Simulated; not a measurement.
Input file for the unnamed code:

Unnamed-code input:
```yaml
crystal:
  lattice:
    - [3.6399997966, 0.0, 0.0]
    - [-1.8199998983, 3.1523322936, 0.0]
    - [0.0, 0.0, 5.78032]
  atoms:
    - { symbol: Gd, position: [0.3333333333, 0.6666666667, 0.75], spin: 7.0 }
    - { symbol: Gd, position: [0.6666666667, 0.3333333333, 0.25], spin: 7.0 }
kpoints:
  mp_grid: { grid: [10, 10, 6] }
hamiltonian:
  xc: r2scan
  dispersion: d4
  pseudopotentials: { kind: paw }
magnetization: { spin_polarized: true }
scf:
  occupations: { method: gaussian, width: 0.1 }
relax:
  f_tol: 0.02
  max_steps: 150
  cell: {}
output: { eigenvalues: true, populations: true }
```

Output (shortened):

```
Relaxation: its limit of steps is 150 (relax.max_steps)
Gd: projections on atomic orbitals take those of the free atom [Kr 4d10] 4f7 5s2 5p6 5d1 6s2, of charge +0.00 (hamiltonian.pseudopotentials.projection_atoms) …
Pseudopotentials: kind: paw
Pseudopotential: Gd, paw, valence charge 18
Functional definition: r2SCAN
Crystal: 2 atoms, lattice volume = 66.326 Å³
Basis set: ecut = 500 eV, 1713 PW (Γ), exchange–correlation on 108×108×180 points (64 copies of the dense FFT grid, shifted against one another)
Bands: 30, of which v1, the nominal top of the filled ones, is band 18 counted from 1 (17 counted from 0)
Symmetry: 24 space group operations
Space group: P63/mmc (ITA 194), of the structure as read, at distance tolerance 4.0e-5 Å
k-points: 56 of 600
PAW frozen core: Gd, regenerated for the run's functional
Initial density: superposition of atomic densities (chi_scale 0.1, normalization cell)
Starting moments: Σ|m| = 14 μB on 2 of 2 sites
Initial wavefunctions: pseudopotential atomic-orbital guess
Eigensolver: davidson
Functional: x = r2scan, c = r2scan; τ floored in thin density (d = 2e-4 eV/Å³)
Mixer restart at iter 1: flushing history
all-band conjugate gradients solve this SCF's bands
spin=Collinear: Kerker preconditioning applied to the charge; magnetization (m = ρ↑ − ρ↓) channel mixes plain (no charge-response kernel on spin).
SCF 1 converged in 19 iterations: F = -18692.648062 eV  dr2 = 2.41e-9
relax step   1: F+E_penalty+E_count = -18692.64806174 eV  Δ(F+E_penalty+E_count) = +0.000e0 eV  max|allowed force component| = 1.110e-16 eV/Å  Δτ_max = 0.0000 Å  P = +0.443 GPa  Ω = 66.326 Å³  (19 SCF iters, dr2 threshold 1.00e-7 eV, accepted)
density extrapolation: transplant  |δρ|_rms = 3.069e-1 e/Å³  SAD shift = 1.410e-2 e/Å³
Crystal: 2 atoms, lattice volume = 67.076 Å³
Basis set: ecut = 500 eV, 1737 PW (Γ), exchange–correlation on 108×108×180 points (64 copies of the dense FFT grid, shifted against one another)
Initial density: handed on by an earlier stage of this run
Starting moments: Σ|m| = 14 μB on 2 of 2 sites; this step starts from the density that it was given
Initial wavefunctions: those handed on with the density
spin=Collinear: Kerker preconditioning applied to the charge; magnetization (m = ρ↑ − ρ↓) channel mixes plain (no charge-response kernel on spin).
the search or the solves at the SCF's close seem to have found levels that the self-consistency loop had missed (the run counts 1) …
SCF 2 converged in 8 iterations: F = -18692.653707 eV  dr2 = 1.37e-7
relax step   2: F+E_penalty+E_count = -18692.65370744 eV  Δ(F+E_penalty+E_count) = -5.646e-3 eV  max|allowed force component| = 1.180e-16 eV/Å  Δτ_max = 0.0000 Å  P = +0.019 GPa  Ω = 67.076 Å³  energy of the carried Pulay correction = -2.230e-4 eV  (8 SCF …
density extrapolation: transplant  |δρ|_rms = 3.052e-1 e/Å³  SAD shift = 2.081e-3 e/Å³
Crystal: 2 atoms, lattice volume = 67.101 Å³
spin=Collinear: Kerker preconditioning applied to the charge; magnetization (m = ρ↑ − ρ↓) channel mixes plain (no charge-response kernel on spin).
SCF 3 converged in 6 iterations: F = -18692.653810 eV  dr2 = 3.70e-8
relax step   3: F+E_penalty+E_count = -18692.65380972 eV  Δ(F+E_penalty+E_count) = -1.023e-4 eV  max|allowed force component| = 6.014e-17 eV/Å  Δτ_max = 0.0000 Å  P = +0.007 GPa  Ω = 67.101 Å³  energy of the carried Pulay correction = -2.298e-4 eV  (6 SCF …
Crystal: 2 atoms, lattice volume = 67.101 Å³
Initial wavefunctions: pseudopotential atomic-orbital guess (no wavefunctions were taken with the density)
spin=Collinear: Kerker preconditioning applied to the charge; magnetization (m = ρ↑ − ρ↓) channel mixes plain (no charge-response kernel on spin).
SCF 4 converged in 10 iterations: F = -18692.654052 eV  dr2 = 1.40e-12
relax step   4: F+E_penalty+E_count = -18692.65405196 eV  Δ(F+E_penalty+E_count) = -2.422e-4 eV  max|allowed force component| = 5.551e-17 eV/Å  Δτ_max = 0.0000 Å  P = +0.008 GPa  Ω = 67.101 Å³  stress off target by 8.77e-3 GPa  SCF on the basis re-selected at …
the relaxation's final electronic state is not compared with the one that a single-point calculation of its input finds at the relaxed geometry …
SCF converged after 10 iterations
Stability not checked (another_mixer)
Magnetization: 15.8813 μB (25.9406 up, 10.0594 down)
Absolute magnetization: 15.9630 μB (∫|ρ↑−ρ↓|, with the PAW one-centre terms)
Spin contamination: 0.0789 ħ² per cell (⟨S²⟩ above its minimum at these occupations)
Per-site moments (μB) at R_I (Å): [(7.59035981087566, 1.490617251729914), (7.590359810875659, 1.490617251729914)]
Free energy (F): -18692.654052 eV
Harris-Foulkes:  -18692.654052 eV  (|F-HF|=1.09e-11)
Internal energy: -18692.648505 eV  (E = F + TS)
E sigma→0 (E₀):  -18692.651279 eV
Entropy (-TS):   -0.005546 eV (-2.773 meV/atom)
Fermi energy:    12.258048 eV
--- Per-component energies (eV) ---
  E_band       = -102.557938
  E_kinetic    = 806.394371
  E_local      = -4253.783950  (includes V_loc(G=0)·N_el)
  E_nonlocal   = 567.588843
  E_hartree    = 1750.725467
  E_xc         = -451.152743
  E_vxc        = -565.925321  (∫ρ·V_xc dr)
  E_paw        = -12935.107191  (= ΣΔE_a)
  E_vpaw       = -188.941071  (= ΣTr[D̂ρ^β])
  E_aug_tail   = 0.000000  (compensation charges beyond the density's cutoff)
  E_vtau       = 30.658317  (kinetic-family band-sum trace: ∫τ·v_τ [+ j·A + Jᵃ·Aᵃ] dr)
  E_ewald      = -4177.815293
  E_disp       = -0.176659  (pairwise vdW)
  E_core_change = 0.678650  (= ΣΔE_core)
  E_smearing   = -0.005546  (= −TS)
  E_closure    = 0.000000  (closes the sum)
  Σ components = -18692.654052   (vs F -18692.654052, Δ=0.00e0)
--- Forces (eV/Å), atoms counted from 1 ---
  atom   1  Gd     0.00000000     0.00000000     0.00000000
  atom   2  Gd     0.00000000     0.00000000     0.00000000
  max |Σ_I F_I| component: 2.78e-17 eV/Å
--- Stress (GPa, compression-positive) ---
        0.008772       0.000000       0.000000
        0.000000       0.008772       0.000000
        0.000000       0.000000       0.007218
  P = ⅓ Tr σ = 0.0083 GPa (0.083 kbar)
  The stress holds the Pulay correction. Without it, at fixed plane waves, as pw.x and ABINIT print it: P = -0.0399 GPa
  The stress includes an estimate of the error left by incomplete SCF convergence (largest component  0.0000 GPa …
--- Band table (eV; the first three rows and the last of 112) ---
  k-point 0 ↑: bands = ["-35.1143", "-35.0501", "-12.2090", "-11.5989", "-11.5989", "-11.5148", "-11.5065", "-11.5065", "6.3213", "6.3810", "6.3942", "6.4585", "6.4585", "6.4620", "6.4620", "6.4733", "6.4783", "6.4783", "6.5155", "6.5155", "6.5390", "6.5431", …
  k-point 1 ↑: bands = ["-35.1101", "-35.0545", "-12.1654", "-11.5927", "-11.5927", "-11.5645", "-11.5127", "-11.5127", "6.3467", "6.3894", "6.3946", "6.4437", "6.4437", "6.4674", "6.4674", "6.4700", "6.4825", "6.4825", "6.5223", "6.5223", "6.5392", "6.5428", …
  k-point 2 ↑: bands = ["-35.0984", "-35.0663", "-12.0442", "-11.6977", "-11.5759", "-11.5759", "-11.5297", "-11.5297", "6.3587", "6.3782", "6.4224", "6.4360", "6.4360", "6.4501", "6.4501", "6.4602", "6.5049", "6.5049", "6.5277", "6.5277", "6.5400", "6.5421", …
  k-point 55 ↓: bands = ["-31.1709", "-31.1709", "-9.2711", "-9.2711", "-9.0897", "-9.0897", "-8.7659", "-8.7659", "11.7457", "11.7457", "12.6255", "12.6255", "13.5237", "13.5237", "13.5382", "13.5382", "13.5963", "13.5963", "13.7022", "13.7022", "13.7900", …
  band table: 30 of 30 bands, residual norms ≤ 1.0e-3 eV
--- Relaxed structure (3 steps of the walk, 3 accepted, 1 SCFs on fresh bases) ---
  F+E_penalty+E_count = -18692.65405196 eV   max|allowed force component| = 5.551e-17 eV/Å   (the final SCF, on the basis selected at the relaxed cell)
to start a new deck from the relaxed geometry:
  cell:  # Å, volume = 67.1013 Å³
    - [3.626921614038666, 0.0, 0.0]
    - [-1.813460807019333, 3.1410062552923437, 0.0]
    - [0.0, 0.0, 5.890120049486098]
  atoms:
    - { symbol: Gd, position: [0.33333333333333326, 0.6666666666666665, 0.75] }
    - { symbol: Gd, position: [0.6666666666666665, 0.33333333333333326, 0.25] }
--- Löwdin populations: 2 sites ---
  site symbol       q [e]    m [muB]
     0     Gd     17.9277     7.9131
     1     Gd     17.9277     7.9131
  spilling = 0.004019 (of n_electrons = 36.000000)
```

Cost: roughly 110 core-seconds on shared cores.

Space group P6_3/mmc (hcp (Mg type)). The r²SCAN+D4 relaxation kept the symmetry of its start. The runs shown start from the moments given; the last run of the workflow is ferromagnetic, chosen from 4 collinear starts compared on coarse meshes (ties went to the first, and starts can fall back to one state), not a proven ground state. Textbook magnetic order: ferromagnetic. Caveat: open 4f shells can settle in a state that is not the lowest. No Hubbard U is applied. The pairwise dispersion correction was not fitted to metals. Spin–orbit coupling is left out wherever it is not named.

Potentials: the later of the program's two PAW sets.

The unnamed code is a plane-wave DFT program.
